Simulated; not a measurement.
BaF$_{2}$:
```
BaF2
1.0
    0.00000     3.06861     3.06861
    3.06861     0.00000     3.06861
    3.06861     3.06861     0.00000
Ba F
1 2
Cartesian
  0.00000   0.00000   0.00000
  1.53430   1.53430   1.53430
  4.60291   4.60291   4.60291
```

Relaxed with PBEsol. Special points in fractions of this cell's reciprocal vectors: Γ (0.000, 0.000, 0.000); X (0.500, 0.000, 0.500); U (0.625, 0.250, 0.625); K (0.375, 0.375, 0.750); L (0.500, 0.500, 0.500); W (0.500, 0.250, 0.750).

**Question.** List the band energies nearest the valence-band maximum at these points for PBEsol in a plane-wave PAW code.

**Answer.** In eV from the valence-band maximum; about four levels below and three above (degenerate sets whole), none deeper than 8.9 eV; points with the same levels are listed once.

```
k                                below                  above
-  -----------------------------------  ---------------------
Γ  -1.61 -1.61 -1.61 -0.12 -0.12 -0.12         6.83 9.31 9.31
X        -0.41 -0.41 -0.31 -0.31 -0.21        7.29 9.14 10.92
U              -0.54 -0.34 -0.27 -0.20        7.55 9.52 10.07
L              -0.71 -0.38 -0.18 -0.18         9.26 9.32 9.32
W              -0.37 -0.37 -0.35 -0.26  7.55 9.94 10.04 10.04
```

Space group Fm-3m (fluorite). The cell was relaxed with PBEsol under the symmetry of its start. Scalar-relativistic: spin–orbit coupling is off unless named, which matters more the heavier the elements.

Potentials: the earlier of the program's two PAW sets. The files were generated under PBE; for other functionals the program regenerates the frozen cores, and for LDA and PBEsol the local potential too.
